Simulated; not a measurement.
RaSe in the rocksalt structure

Method: PBE, scalar-relativistic; no spin polarisation; PAW, 600 eV, Γ-centred 8×8×8 mesh, 0.05 eV Gaussian smearing; PAW files: the program's generated set soft_2.

```
Ra Se
1.0
     0.00000    3.42861    3.42861
     3.42861    0.00000    3.42861
     3.42861    3.42861    0.00000
Ra Se
1 1
Cartesian
  3.4286 3.4286 3.4286
  0.0000 0.0000 0.0000
```

The cell came from substitution into a structure type; whether the compound takes it is for experiment to say.

The cell is relaxed to zero pressure at this level.

Elastic constants come from the stress of slightly strained cells with relaxed atoms, in GPa, Voigt order xx, yy, zz, yz, xz, xy in the Cartesian frame of the vectors above.

```
74.2 12.8 12.8  0.0  0.0  0.0
12.8 74.2 12.8  0.0  0.0  0.0
12.8 12.8 74.2  0.0  0.0  0.0
 0.0  0.0  0.0 13.6  0.0  0.0
 0.0  0.0  0.0  0.0 13.6  0.0
 0.0  0.0  0.0  0.0  0.0 13.6
```

Work out the Voigt, Reuss and Hill moduli.

Voigt: K = (C11 + C22 + C33 + 2(C12 + C13 + C23))/9 = 33 GPa, G = (C11 + C22 + C33 − C12 − C13 − C23 + 3(C44 + C55 + C66))/15 = 20 GPa. Reuss, from the compliances S = C⁻¹: K = 33 GPa, G = 17.5 GPa. Hill means: K = 33 GPa, G = 19.0 GPa.

And Young's modulus, Poisson's ratio, Pugh's ratio and the anisotropy?

E = 9KG/(3K + G) = 48 GPa, ν = (3K − 2G)/(6K + 2G) = 0.26, K/G = 1.75 (over the 1.75 that Pugh's rule, made for metals, takes as the line between brittle and ductile), universal anisotropy index 5G_V/G_R + K_V/K_R − 6 = 0.84. The eigenvalues of C are 13.6, 13.6, 13.6, 61, 61, 100 GPa, all positive.

What sound velocities and Debye temperature follow for a polycrystal?

With a density of 6.282 g/cm³ (mean mass 152.5 u, 40.30 Å³/atom), K = 33.3 and G = 18.99 GPa from the unrounded constants, v_l = √((K + 4G/3)/ρ) = 3050 m/s and v_t = √(G/ρ) = 1740 m/s. The mean [(1/v_l³ + 2/v_t³)/3]^(−1/3) is 1930 m/s, and θ_D = (ħ/k_B)(6π²/V)^(1/3) v_m ≈ 170 K, with V the volume an atom. This is the low-temperature, elastic estimate.

For a cubic crystal three numbers say it all: C11 = 74.2, C12 = 12.8, C44 = 13.6 GPa. K = (C11 + 2C12)/3 = 33.3 GPa. The two shear moduli are C44 and C′ = (C11 − C12)/2 = 30.7 GPa, so Zener's ratio C44/C′ is 0.44: the crystal is stiffest along ⟨100⟩ and softest along ⟨111⟩. The Cauchy pressure C12 − C44 is -0.8 GPa; pair forces would make it zero if every atom sat on a centre of inversion, as here.

The equation of state, an independent route, gives B0 = 33 GPa, against 33 GPa here.

 Scalar-relativistic only: spin–orbit splittings of the heavy atoms' levels are missing.

Wall times with 2 atoms in the input, where recorded: PBE single point (8 runs), 11 to 45 s each; PBE elastic-constant run, 80 s. They ran on 2 threads (processor not recorded). Launch command: `dft run input.yaml --threads 2 --pin off --max-ram 2662MiB --backend cpu --events-out ev --progress --plain --runs-dir out`. Each time covers all that its run computed. The program was a development build.
